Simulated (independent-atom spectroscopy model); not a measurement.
**Ba₂HN: calculated X-ray and electron spectroscopy data**

Density 5.018 g/cm³ (from a cell in the Crystallography Open Database); formula mass 290 g/mol; mass fractions Ba 94.8 %, H 0.3 %, N 4.8 %.

**Electron backscattering and penetration.** Simulated by single-scattering Monte Carlo in a thick homogeneous target (6000 tracks per energy, so values carry statistical noise): Dirac partial-wave elastic cross sections of free atoms and continuous slowing down by the Joy-Luo formula, without straggling or secondary electrons. Tracks are followed down to 3 % of the beam energy or 100 eV, whichever is larger.

Beam tilt 0° from the normal.

```
beam (keV)  backscatter coefficient  mean exit energy / beam energy  depth holding 99 % of tracks (nm)  median deposition depth (nm)  radius holding 90 % of exits (nm)
        10                     0.39                            0.73                                650                           190                                340
        25                     0.41                            0.75                               2800                           800                               1400
        30                     0.42                            0.75                               3700                          1100                               2000
```

**Microprobe k-ratios.** k-ratios are calculated against notional pure-element standards by Monte Carlo with 8000 tracks; absorption is included, secondary fluorescence is not, and H to Be give no line. Absorption of lines under 1 keV comes from tables that are poor there, so their k-ratios are uncertain by tens of per cent; lines near an edge of the matrix are ill-defined too.

Beam 20 keV at normal incidence, take-off angle 40°.

```
 line  mass share (%)  k-ratio  k / mass fraction  escaping fraction  mean depth (nm)
Ba Lα            94.8    0.919               0.97               0.89              500
 N Kα             4.8   0.0313               0.65               0.20              620
```

Run times: of two timed runs behind this (inputs of 4 atoms), the shorter needed 1.4 s of wall time and the longer 3.1 s, on one thread of Intel Xeon at 2.6 GHz (Ice Lake). The hosts were shared with other jobs, which can slow a run.
